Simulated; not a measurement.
Ti$_{2}$CClF:
```
CELL_PARAMETERS angstrom
      3.13030     0.00000     0.00000
     -1.56515     2.71092     0.00000
      0.00000     0.00000    37.00000
ATOMIC_POSITIONS crystal
  F  0.00000 0.00000 0.43077
  Ti 0.33333 0.66667 0.46348
  C  0.66667 0.33333 0.49322
  Ti 0.00000 0.00000 0.52347
  Cl 0.33333 0.66667 0.56923
```
Free-standing layer in the xy plane with vacuum along z and no interaction between images.

In-plane strain on the r²SCAN+D4-relaxed layer, atoms relaxed; the unnamed program at the r²SCAN+D4 level (PAW). Strained cells keep their symmetry and size, so buckling under compression is not allowed; words on stability below refer to the unstrained layer. The two faces of this layer have different work functions; the one listed is for the Cl face.

| strain x / y (%) | ΔE (meV/atom) | tension xx (N/m) | tension yy (N/m) | thickness (Å) | work function (eV) |
|---|---|---|---|---|---|
| -4 / -4 | (withheld) | (withheld) | (withheld) | (withheld) | (withheld) |
| -2 / -2 | 11.4 | -5.59 | -5.59 | 5.19 | 4.38 |
| -1 / 0 | 1.0 | -1.98 | -0.68 | 5.14 | 4.45 |
| 0 / 0 | 0.0 | 0.00 | 0.00 | 5.12 | 4.47 |
| 1 / 0 | (withheld) | (withheld) | (withheld) | (withheld) | (withheld) |
| 2 / 2 | 10.6 | 4.82 | 4.82 | 5.06 | 4.57 |
| 4 / 4 | 40.8 | 8.91 | 8.91 | 5.00 | 4.68 |

Question: Complete the blanks.

Answer: 
- -4 / -4, ΔE (meV/atom): 46.6
- -4 / -4, tension xx (N/m): -11.51
- -4 / -4, tension yy (N/m): -11.51
- -4 / -4, thickness (Å): 5.27
- -4 / -4, work function (eV): 4.30
- 1 / 0, ΔE (meV/atom): 1.0
- 1 / 0, tension xx (N/m): 1.90
- 1 / 0, tension yy (N/m): 0.64
- 1 / 0, thickness (Å): 5.11
- 1 / 0, work function (eV): 4.50

Space group P3m1 (Janus MXene-type). The layer was typed in or built on a layer type; whether it exists free-standing was not checked. The r²SCAN+D4 relaxation kept the symmetry of its start; its stability against distortions is not shown here. The run is not spin-polarised.

Potentials: the later of the program's two PAW sets.
